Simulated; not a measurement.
## Stress against strain in TiCd

```yaml
crystal:
  lattice:
    - [2.90400, 0.00000, 0.00000]
    - [0.00000, 2.90400, 0.00000]
    - [0.00000, 0.00000, 8.95400]
  atoms:
    - { symbol: Ti, position: [0.00000, 0.50000, 0.60800] }
    - { symbol: Ti, position: [0.50000, 0.00000, 0.39200] }
    - { symbol: Cd, position: [0.00000, 0.50000, 0.13000] }
    - { symbol: Cd, position: [0.50000, 0.00000, 0.87000] }
```

Atom numbers follow the list: Ti1, Ti2, Cd3, Cd4.

The cell comes from COD entry 1525204, which wasn't checked; take it as a given geometry.

Level of theory: DFT, PBEsol, all-electron LAPW, scalar-relativistic.

Settings: a Γ-centred 11×11×4 k mesh, Fermi–Dirac smearing of 0.08 eV, basis error target 1 meV/atom, no spin polarisation.

The strain is applied along the Cartesian axes of the cell as listed (the other components stay zero). Fractional coordinates are held (clamped ions).

σ is the change of stress from the unstrained cell, whose pressure is -3.26 GPa (positive in compression); in σ tension is positive, so slopes are stress–strain coefficients at that pressure. In a metal the k mesh adds noise.

Only quantities that a quadratic follows smoothly over the whole series are listed; rougher ones are left out.

```csv
εzz,σzz (GPa),σxx (GPa)
-0.0200,-2.71,-1.41
0.0000,0.00,0.00
0.0100,1.28,0.60
0.0200,2.51,1.15
```

Problem. Fit the series and read off the stiffness at zero strain.

Solution. Least-squares fits y = p0 + p1 x + p2 x² to the rows give σzz (GPa): p1 = 130, p2 = -250; σxx (GPa): p1 = 63.9, p2 = -320. So C33 = 130 GPa and C13 = 64 GPa, for these axes.

Problem. One run, at εzz = -0.0100, is withheld. Predict its row.

Solution. The fits give -1.33, -0.67; the run gave -1.34, -0.67.

Time and hardware: 5 timed runs behind this (inputs of 4 atoms) needed 44 to 70 s of wall time each (median 68 s), on one thread of Arm Neoverse V1 or Intel Xeon 6975P-C (Granite Rapids). Launch command: `dft run input.yaml --threads 1 --pin off --max-ram 4096MiB --backend cpu --events-out ev --progress --plain --runs-dir out`. The hosts were shared with other jobs. The program was a development build.
